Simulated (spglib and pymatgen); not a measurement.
# N$_{2}$ in P6₃/mmc

Space group P6₃/mmc (No. 194); a = b = 4.167 Å, c = 7.006 Å, α = β = 90.00°, γ = 120.00°

| atom | site | symmetry | x | y | z |
|---|---|---|---|---|---|
| N | 4f | 3m. | 0.3333 | 0.6667 | 0.1711 |

In a 2×2×2 supercell of the conventional cell, repeated periodically, the N atom at (0.3333, 0.6667, 0.1711) of the first cell is removed; no atom relaxes.

Task: What space group results, and how do the sites split?

Result: Trigonal, point group 3m (order 6, from 24), Pearson symbol hP31. Geometry alone; nothing is said of energy. Sites in one of the equivalent settings:

Space group P3m1 (No. 156); a = b = 8.3345 Å, c = 14.0120 Å, α = β = 90.00°, γ = 120.00°

| atom | site | symmetry | x | y | z |
|---|---|---|---|---|---|
| N | 1a | 3m. | 0.0000 | 0.0000 | 0.1645 |
| N | 1a | 3m. | 0.0000 | 0.0000 | 0.6645 |
| N | 3d | .m. | 0.5000 | 0.5000 | 0.1645 |
| N | 3d | .m. | 0.5000 | 0.5000 | 0.6645 |
| N | 3d | .m. | 0.1667 | 0.3333 | 0.3355 |
| N | 3d | .m. | 0.1667 | 0.3333 | 0.8355 |
| N | 1c | 3m. | 0.6667 | 0.3333 | 0.3355 |
| N | 1c | 3m. | 0.6667 | 0.3333 | 0.8355 |
| N | 3d | .m. | 0.1667 | 0.3333 | 0.4145 |
| N | 3d | .m. | 0.1667 | 0.3333 | 0.9145 |
| N | 1c | 3m. | 0.6667 | 0.3333 | 0.4145 |
| N | 1c | 3m. | 0.6667 | 0.3333 | 0.9145 |
| N | 1a | 3m. | 0.0000 | 0.0000 | 0.5855 |
| N | 3d | .m. | 0.5000 | 0.5000 | 0.0855 |
| N | 3d | .m. | 0.5000 | 0.5000 | 0.5855 |

Coordinates from mp-672233 of the Materials Project (computed, not measured). (spglib and pymatgen; tolerance 0.01 Å.)
